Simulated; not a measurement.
# FePt2 and its competing phases

Computed with DFT PBE, scalar-relativistic, plane waves, PAW. Settings: cutoff 420 eV, Γ-centred meshes spaced at most about 0.3 Å⁻¹, and about 0.25 Å⁻¹ or finer for metals (2π included), Gaussian smearing. Spin is collinear.

The zero of energy is the elements' standard structures at the same level; no fitted shifts are applied.

All energies are static (0 K, no zero-point motion). The k mesh leaves some 4 meV/atom of noise in the energy of each metallic cell. These runs have no spin–orbit coupling, which can matter for Pt. The magnetic state reached may not be the lowest.

The competitors are the elements and 4 reference phases of this chemical system (from databases or known types: Fe2Pt, Fe3Pt, FePt, FePt3), relaxed at the same level; other known phases may be missing.

The candidate was reached from: Fe/Pt ordered on a cell of Zr.

Space group I4/mmm (No. 139). a = 2.756 Å, b = 2.756 Å, c = 11.509 Å, α = 90.00°, β = 90.00°, γ = 90.00°
```
atom  site  symmetry       x       y       z
  Fe    2b     4/mmm  0.5000  0.5000  0.0000
  Pt    4e       4mm  0.5000  0.5000  0.3426
```

Q: Is it stable, and against what?

A: Stable against them. Its formation energy is -0.217 eV/atom. The lowest competing mixture at this composition is this:

```tsv
phase	space group	source	share of atoms	ΔE_f (eV/atom)
FePt	P4/mmm (No. 123)	COD	0.3333	-0.229
FePt3	Pm-3m (No. 221)	COD	0.6667	-0.194
```

The mixture lies at -0.206 eV/atom, and the candidate lies 11 meV/atom below it (12 meV/atom from unrounded values). The candidate matches no cell in the subsets of the Crystallography Open Database and the Materials Project at hand. So it is stable against the phases compared, though an unlisted phase or errors of the functional could undo that. Whether it is a true minimum wasn't tested by phonons. It carries parallel moments up to 3.1 μB.
